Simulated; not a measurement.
# Data sheet: MoN (DFT)

MoN:
```cif
data_Mo8N8
_chemical_formula_sum 'Mo8 N8'
_space_group_name_H-M_alt 'P63mc'
_space_group_IT_number 186
_space_group_name_Hall 'P 6c -2c'
_cell_length_a 5.68682
_cell_length_b 5.68682
_cell_length_c 5.61410
_cell_angle_alpha 90.000
_cell_angle_beta 90.000
_cell_angle_gamma 120.000
loop_
_atom_site_label
_atom_site_type_symbol
_atom_site_symmetry_multiplicity
_atom_site_Wyckoff_symbol
_atom_site_fract_x
_atom_site_fract_y
_atom_site_fract_z
_atom_site_occupancy
Mo1 Mo 6 c 0.51044 0.02087 0.49251 1
Mo2 Mo 2 a 0.00000 0.00000 0.48568 1
N1 N 6 c 0.16659 0.33318 0.24715 1
N2 N 2 b 0.66667 0.33333 0.22237 1
```

Space group P6_3mc (No. 186); conventional cell a = 5.6868 Å, b = 5.6868 Å, c = 5.6141 Å, α = 90.00°, β = 90.00°, γ = 120.00°.

Method: plane-wave PAW PBEsol. Geometry: relaxed at this level of theory. Other levels are named where they apply.

**Cell and energy**

| Item | Value |
|---|---|
| Volume per atom | 9.83 Å³ |
| Density | 9.29 g/cm³ |
| Formation energy from the elements (no fitted shifts) | -0.60 eV/atom |

**Electronic structure**

| Item | Value |
|---|---|
| Electronic character | metallic (no gap) |
| Density of states at the Fermi level | 0.35 states/eV per atom (mean over ±0.08 eV) |
| Gap with spin–orbit coupling | none (metallic) |

**Mechanics**

| Item | Result |
|---|---|
| Bulk modulus (Birch–Murnaghan fit) | 358 GPa |
| Pressure derivative B′ | 4.7 |

**Charges**

| Quantity | Value |
|---|---|
| Bader charges | Mo +1.40, N -1.40 to -1.39 e |

The workflow started from a Materials Project entry (that database holds measured and hypothetical structures alike); the Crystallography Open Database files this formula in space group No. 186, but the cells were not matched. Whether it is the stable phase at ambient conditions was not checked. The cell was relaxed with PBEsol under the symmetry of its start; its stability against distortions is not shown here. No spin polarisation was allowed. The references are the lowest solids computed at this level, not always the standard phases (solids in place of the gases). Scalar-relativistic: spin–orbit coupling is off unless named, which matters more the heavier the elements.

Potentials: the later of the program's two PAW sets.
